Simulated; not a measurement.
B6P (space group R-3m)

```xyz
14
Lattice="2.9848 1.7233 3.9296 -2.9848 1.7233 3.9296 0.0000 -3.4465 3.9296" Properties=species:S:1:pos:R:3 pbc="T T T"
B     -1.5930     0.9197     4.2644
B      1.5930    -0.9197     7.5245
B      0.0000    -1.8395     4.2644
B      0.0000     1.8395     7.5245
B      1.5930     0.9197     4.2644
B     -1.5930    -0.9197     7.5245
B     -0.9342     0.5393     1.3860
B      0.9342    -0.5393    10.4028
B      0.0000    -1.0787     1.3860
B      0.0000     1.0787    10.4028
B      0.9342     0.5393     1.3860
B     -0.9342    -0.5393    10.4028
P      0.0000     0.0000     4.7751
P      0.0000     0.0000     7.0137
```

Equation-of-state scan: isotropic scaling of the cell above, V₀ being its volume. The atoms relax within the cell's symmetry.

Computed with PBEsol (plane waves to 420 eV, PAW, scalar-relativistic). k mesh 6×6×6 (Γ-centred), Fermi-Dirac smearing 0.05 eV. E stands for the smeared free energy. Compression counts positive. With the shape held, the modulus is that of even scaling; a crystal free to change shape is softer. B6P was relaxed with its symmetry unable to fall. This structure of B6P comes from the Materials Project and wasn't matched to a measured cell, so whether it has been observed is unchecked. ΔE is measured from the relaxed starting cell.

| V (Å³/atom) | ΔE (meV/atom) |
|---|---|
| 7.796 | 65.6 |
| 7.941 | 44.3 |
| 8.085 | 27.6 |
| 8.229 | 15.1 |
| 8.374 | 6.5 |
| 8.518 | 1.6 |
| 8.662 | 0.0 |
| 8.807 | 1.5 |
| 8.951 | 5.9 |
| 9.096 | withheld |
| 9.240 | 22.4 |
| 9.384 | 34.1 |
| 9.529 | 47.9 |

### Question
Fit a third-order Birch-Murnaghan form (E₀, V₀, B₀, B₀′ free) to the given rows and predict ΔE at V = 9.096.

### Answer
Least squares on the 12 given rows: ΔE = E₀ + (9V₀B₀/16)·y²·[2 + (B₀′ − 4)y], y = (V₀/V)^(2/3) − 1, with V₀ = 8.662 Å³/atom, B₀ = 205.9 GPa (160.2 GPa = 1 eV/Å³; the term in eV is multiplied by 1000), B₀′ = 3.70, E₀ = 0.02 meV/atom; root-mean-square residual 0.05 meV/atom. At 9.096 the fit gives 13.0 meV/atom; the calculation gives 12.9 meV/atom, so the interpolation is off by 0.1 (+0.8 %). For the pressure the fit gives -9.2 GPa against the computed -9.2 GPa.

(A scan under strain: stresses follow from slopes of the energy per volume, elastic moduli from its curvatures.)
